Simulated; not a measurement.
Monolayer Sn (flat triangular-type, P6/mmm in the vacuum cell, 1 atoms) is relaxed with DFT-PBE with PAW potentials. What in-plane lattice constant results?

a = 3.159 Å.

Electronic character: metallic. Work function: 4.27 eV. Gap with spin–orbit coupling: none.

The layer was typed in or built on a layer type; whether it exists free-standing was not checked. It is flat by the symmetry kept. The PBE relaxation kept the symmetry of its start; whether a distortion lowers the energy is not shown. Scalar-relativistic: spin–orbit coupling is off unless named, which matters more the heavier the elements.

Potentials: the later of the program's two PAW sets.
